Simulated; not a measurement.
Total density of states per atom from the unnamed program at the r²SCAN+D4 level (PAW), in 0.25 eV bins, energy from the Fermi level:

(E (eV), states/eV/atom): (-7.85, 0.13); (-7.60, 0.26); (-7.35, 0.35); (-7.10, 0.61); (-6.85, 0.26); (-6.60, 0.77); (-6.35, 1.19); (-6.10, 0.77); (-5.85, 0.68); (-5.60, 0.89); (-5.35, 0.78); (-5.10, 1.15); (-4.85, 1.04); (-4.60, 1.01); (-4.35, 0.80); (-4.10, 0.42); (-3.85, 0.31); (-3.60, 0.48); (-3.35, 0.50); (-3.10, 0.59); (-2.85, 0.84); (-2.60, 0.38); (-2.35, 0.20); (-2.10, 0.00); (-1.85, 0.14); (-1.60, 0.31); (-1.35, 0.55); (-1.10, 0.34); (-0.85, 0.22); (-0.60, 0.06); (-0.35, 0.92); (-0.10, 0.70); (0.15, 0.28); (0.40, 0.20); (0.65, 0.18); (0.90, 0.19); (1.15, 0.36); (1.40, 0.56); (1.65, 0.49); (1.90, 0.55); (2.15, 0.63); (2.40, 0.91); (2.65, 0.63); (2.90, 0.37); (3.15, 0.56); (3.40, 0.69); (3.65, 0.86); (3.90, 0.59); (4.15, 0.45); (4.40, 0.29); (4.65, 0.35)

Question: Which of these materials gives this?
A. Hf2NO2, M2XT2 MXene (mixed sites)-type layer
B. Mo2TiC2O2, ordered double-metal MXene-type layer
C. Ti2NOS, Janus MXene-type layer
D. Mo2CO2, M2XT2 MXene (mixed sites)-type layer

Answer: D, Mo2CO2, M2XT2 MXene (mixed sites)-type layer

Space group P3m1 (M2XT2 MXene (mixed sites)-type). The layer was typed in or built on a layer type; whether it exists free-standing was not checked. The r²SCAN+D4 relaxation kept the symmetry of its start; its stability against distortions is not shown here. No spin polarisation was allowed. No Hubbard U is applied. Spin–orbit coupling is left out wherever it is not named.

Potentials: the later of the program's two PAW sets.
